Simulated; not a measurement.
Relaxed candidate structures of MgSe:

A. P6₃mc (No. 186), hP4, wurtzite type; a = b = 4.220 Å, c = 6.783 Å, α = β = 90.00°, γ = 120.00°; Mg 2b (0.667, 0.333, 0.497); Se 2b (0.333, 0.667, 0.377)

B. F-43m (No. 216), cF8, zinc blende type; a = b = c = 5.9367 Å, α = β = γ = 90.00°; Se 4c (0.250, 0.250, 0.250); Mg 4a (0.000, 0.000, 0.000)

C. Fm-3m (No. 225), cF8, rock salt type; a = b = c = 5.450 Å, α = β = γ = 90.00°; Se 4a (0.000, 0.000, 0.000); Mg 4b (0.500, 0.500, 0.500)

Task: Put the candidates in order of energy per atom, lowest first, for PBEsol (plane waves to 420 eV, PAW, scalar-relativistic).

Result: C (reference, the lowest among the structures calculated here), A (+0.044 eV/atom), B (+0.050 eV/atom)

Task: Give each candidate's band gap.

Result: No candidate is metallic. A: 2.52 eV (no spin-orbit coupling); B: 2.52 eV (no spin-orbit coupling); C: 1.78 eV (no spin-orbit coupling).

Each run could gain symmetry but not lose that of its start, so entries can be saddle points. From databases, or of a type measured for this composition: Fm-3m, cF8, rock salt type; the others are generated cells (placed on structure types, drawn at random, substituted or restacked) that were not matched to a known phase here. Static energies at zero pressure. No spin polarisation in the result.
